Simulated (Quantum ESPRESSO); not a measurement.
```
Cs2LiYCl6
1.0
    0.00000     5.31383     5.31383
    5.31383     0.00000     5.31383
    5.31383     5.31383     0.00000
Cs Li Y Cl
2 1 1 6
Direct
  0.75000   0.75000   0.75000
  0.25000   0.25000   0.25000
  0.50000   0.50000   0.50000
  0.00000   0.00000   0.00000
  0.75032   0.24968   0.24968
  0.24968   0.75032   0.75032
  0.24968   0.75032   0.24968
  0.75032   0.24968   0.75032
  0.24968   0.24968   0.75032
  0.75032   0.75032   0.24968
```
Geometry: a computed entry of the Materials Project; it was not checked against measured cells. It is Cs2LiYCl6 in Fm-3m; whether this form has been observed was not checked. Stability against distortions was not tested. The run has no spin polarisation.

A lattice sum over point charges, one formal value an element (Cs +1, Li +1, Y +3, Cl -1), with no Sternheimer factor, costs far less than a self-consistent run. Taken along the main axis of each site's self-consistent tensor, it gives:

| site | V along that axis, point charges (a.u.) |
|---|---|
| Cl (atoms 5, 6, 7, 8, 9, 10) | 0.042 |

**Question.** How do the values of PBE PAW (JTH datasets; density from pw.x of a modified build of Quantum ESPRESSO, gradients reconstructed from it by a script) compare?

**Answer.** 
```
site  Vzz, PAW (a.u.)  PAW over point charges
----  ---------------  ----------------------
Cl              0.519                      12
```
  Cores are frozen. Against all-electron runs on small test molecules, this scheme's |Vzz| missed by −3 to −9 % on Cl.
